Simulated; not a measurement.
YSF in space group P4/nmm (No. 129; Y on 2c, S on 2c, F on 2a) at seven volumes, r²SCAN in a plane-wave PAW code, shape and atoms relaxed at each. One row is withheld.

```csv
V (Å³/atom),P (GPa),gap on the k-mesh (eV)
14.758,13.13,1.48
15.245,?,?
15.731,3.70,1.69
16.218,0.00,1.77
16.704,-3.16,1.84
17.191,-5.85,1.91
17.677,-8.12,1.96
```

Question: Fit the shown pressures and predict the withheld one.

Answer: Third-order Birch–Murnaghan: P = (3/2)B₀(x^(7/2) − x^(5/2))[1 + (3/4)(B′ − 4)(x − 1)] with x = (V₀/V)^(2/3). Least squares on the six rows gives V₀ = 16.217 Å³/atom, B₀ = 113.6 GPa, B′ = 4.32. At V = 15.245, x = 1.0421 and P = 8.03 GPa. The run itself gave 8.04 GPa.

Question: Do the same for the gap.

Answer: A parabola in y = ln(V/V₀) gives E_g = 1.77 + (2.6)y + (-5)y² eV; at y = -0.0618 that is 1.59 eV. The run gave 1.59 eV.

The workflow started from a Materials Project entry (that database holds measured and hypothetical structures alike); the Crystallography Open Database copy checked does not list it. COD files the formula under space group No. 194. Its standing as an ambient phase is unchecked. Symmetry was held in the r²SCAN relaxation; whether a distortion lowers the energy is not shown. No spin polarisation was allowed. Spin–orbit coupling is left out wherever it is not named.

Potentials: the later of the program's two PAW sets.
